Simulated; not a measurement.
Y2NO2:
```xyz
5
Lattice="3.5252 0.0000 0.0000 -1.7626 3.0529 0.0000 0.0000 0.0000 36.0000" Properties=species:S:1:pos:R:3 pbc="T T F"
O      0.0000     2.0353    15.6974
Y      1.7626     1.0176    16.4221
N      0.0000     0.0000    17.9794
Y      0.0000     2.0353    19.4416
O      0.0000     0.0000    20.3026
```
The run is spin-polarised; directions of the spins, atom by atom: 0 0 ↑ 0 ↑ (mostly on N, with a smaller part on the last O).
Free-standing layer in the xy plane with vacuum along z and no interaction between images.

Relaxed with r²SCAN+D4.

Question: All from r²SCAN+D4 in a plane-wave PAW code, unless another level is named. Give the electron effective mass, in the valley at K.

Answer: 1.8 mₑ.

Question: And the electron affinity (Kohn–Sham)?

Answer: 4.82 eV from the vacuum level that is lower in energy, 4.98 eV from the higher one (the two faces differ).

Question: And the ionisation potential (Kohn–Sham)?

Answer: 6.27 eV from the vacuum level that is lower in energy, 6.44 eV from the higher one.

Space group P3m1 (M2XT2 MXene (mixed sites)-type). The layer was typed in or built on a layer type; whether it exists free-standing was not checked. The r²SCAN+D4 relaxation kept the symmetry of its start; its stability against distortions is not shown here. Spin order of the final state: ferromagnetic, chosen from 2 collinear starts compared on coarse meshes (ties went to the first, and starts can fall back to one state), not a proven ground state. Other orbital occupations within this spin state were not tried. No Hubbard U is applied. Scalar-relativistic: spin–orbit coupling is off unless named, which matters more the heavier the elements.

Potentials: the later of the program's two PAW sets.

Edges and masses are those of Kohn–Sham bands, whose gap is no quasiparticle gap.
